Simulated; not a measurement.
Cr2CO2:
```
CELL_PARAMETERS angstrom
      2.89376     0.00000     0.00000
     -1.44688     2.50607     0.00000
      0.00000     0.00000    35.00000
ATOMIC_POSITIONS crystal
  O  0.33333 0.66667 0.43700
  Cr 0.66667 0.33333 0.46330
  C  0.00000 0.00000 0.50000
  Cr 0.33333 0.66667 0.53670
  O  0.66667 0.33333 0.56300
```
The run is spin-polarised; directions of the spins, atom by atom: 0 ↑ ↓ ↑ 0.
Free-standing layer in the xy plane with vacuum along z and no interaction between images.

Relaxed with PBE.

All from DFT-PBE with PAW potentials, unless another level is named. Give the electronic character.

metallic.

Predict the work function.

6.21 eV.

Space group P-3m1 (M2XT2 MXene (fcc sites)-type). The layer was typed in or built on a layer type; whether it exists free-standing was not checked. The PBE relaxation kept the symmetry of its start; its stability against distortions is not shown here. The final state is ferromagnetic, chosen from 4 collinear starts compared on coarse meshes (ties went to the first, and starts can fall back to one state), not a proven ground state. No Hubbard U is applied. The compound may be a true metal, but semilocal functionals without U, or a wrong spin order, can also close a gap.

Potentials: the later of the program's two PAW sets.
